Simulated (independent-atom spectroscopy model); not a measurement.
## Rb₂MoO₄: electron backscattering and penetration

Material: Rb₂MoO₄, density 3.878 g/cm³ (from a cell in the Crystallography Open Database). Simulated by single-scattering Monte Carlo in a thick homogeneous target (6000 tracks per energy, so values carry statistical noise): Dirac partial-wave elastic cross sections of free atoms and continuous slowing down by the Joy-Luo formula, without straggling or secondary electrons. Tracks are followed down to 3 % of the beam energy or 100 eV, whichever is larger.

Beam tilt 0° from the normal.

```tsv
beam (keV)	backscatter coefficient	mean exit energy / beam energy	depth holding 99 % of tracks (nm)	median deposition depth (nm)	radius holding 90 % of exits (nm)
10	0.30	0.69	770	240	410
25	0.31	0.68	3400	1100	2000
50	0.31	0.69	11000	3400	6200
```

Run: 2.7 s of CPU time on 1 thread of Intel(R) Xeon(R) Processor @ 2.60GHz (shared host), peak memory 0.87 GiB.
